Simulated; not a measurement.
A starting guess for CdO:

```yaml
crystal:
  lattice:
    - [2.98599, 0.00000, 0.00000]
    - [-1.49300, 2.58595, 0.00000]
    - [0.00000, 0.00000, 2.91418]
  atoms:
    - { symbol: Cd, position: [0.00000, 0.00000, 0.00000] }
    - { symbol: O, position: [0.66667, 0.33333, 0.50000] }
```

**Question.** What pressure does DFT-PBE with PAW potentials find here?

**Answer.** 34.5 GPa.

**Question.** Cell and atoms are relaxed under the start's symmetry. What changes?

**Answer.** The volume grows by 21.4 % and the energy changes by -227 meV/atom; space group P-6m2. Structure at the end of this first relaxation, on a coarse k-mesh:
```yaml
crystal:
  lattice:
    - [3.25470, 0.00000, 0.00000]
    - [-1.62735, 2.81866, 0.00000]
    - [0.00000, 0.00000, 2.97875]
  atoms:
    - { symbol: Cd, position: [0.00000, 0.00000, 0.00000] }
    - { symbol: O, position: [0.66667, 0.33333, 0.50000] }
```

The cell is a constructed one: a structure type filled with these elements; neither database checked (COD, Materials Project) lists it. It is not the phase usual at ambient conditions (space group No. 225). Symmetry was held in the PBE relaxation; its stability against distortions is not shown here.

Potentials: the later of the program's two PAW sets.
